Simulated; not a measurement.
Relaxed Mg2Si (antifluorite type, space group Fm-3m):

```yaml
crystal:
  lattice:
    - [0.00000, 3.18221, 3.18221]
    - [3.18221, 0.00000, 3.18221]
    - [3.18221, 3.18221, 0.00000]
  atoms:
    - { symbol: Si, position: [0.00000, 0.00000, 0.00000] }
    - { symbol: Mg, position: [0.25000, 0.25000, 0.25000] }
    - { symbol: Mg, position: [0.75000, 0.75000, 0.75000] }
```

The atoms are displaced by Q × the pattern below (from a DFPT mode at Γ, largest move 1; Q in Å), at fixed cell. It is one choice among 3 degenerate patterns.

```
atom      x      y       z
----  -----  -----  ------
Mg2   0.000  0.000   1.000
Mg3   0.000  0.000  -1.000
```

Atoms not listed stay in place.

These are PBE (plane waves to 420 eV, PAW, scalar-relativistic) values and carry that method's errors. k mesh 9×9×9 (Γ-centred), Fermi-Dirac smearing 0.05 eV. E stands for the smeared free energy. Compression counts positive. As the smearing reaches across the gap at some points, energies and forces of such displacements shift with the k mesh and the smearing. Mg2Si was relaxed with its symmetry unable to fall. The PAW data are the program's earlier set. The zero of ΔE is the undisplaced structure.

```json
[
 {"Q (Å)": "-0.180", "P (GPa)": "1.0", "ΔE (meV/cell)": "…"},
 {"Q (Å)": "-0.150", "P (GPa)": "0.7", "ΔE (meV/cell)": "134"},
 {"Q (Å)": "-0.120", "P (GPa)": "0.4", "ΔE (meV/cell)": "85"},
 {"Q (Å)": "-0.090", "P (GPa)": "0.2", "ΔE (meV/cell)": "…"},
 {"Q (Å)": "-0.060", "P (GPa)": "0.1", "ΔE (meV/cell)": "21"},
 {"Q (Å)": "-0.030", "P (GPa)": "0.0", "ΔE (meV/cell)": "5"},
 {"Q (Å)": "0.000", "P (GPa)": "0.0", "ΔE (meV/cell)": "0"},
 {"Q (Å)": "0.030", "P (GPa)": "0.0", "ΔE (meV/cell)": "5"},
 {"Q (Å)": "0.060", "P (GPa)": "0.1", "ΔE (meV/cell)": "21"},
 {"Q (Å)": "0.090", "P (GPa)": "0.2", "ΔE (meV/cell)": "…"},
 {"Q (Å)": "0.120", "P (GPa)": "0.4", "ΔE (meV/cell)": "85"},
 {"Q (Å)": "0.150", "P (GPa)": "0.7", "ΔE (meV/cell)": "134"},
 {"Q (Å)": "0.180", "P (GPa)": "1.0", "ΔE (meV/cell)": "…"}
]
```

### Question
What belongs in the gaps?

### Answer

- -0.180, ΔE (meV/cell): 196
- -0.090, ΔE (meV/cell): 47
- 0.090, ΔE (meV/cell): 47
- 0.180, ΔE (meV/cell): 196

(A displaced cell: forces are minus the slopes of the energy, force constants its curvatures, and phonons follow from these.)
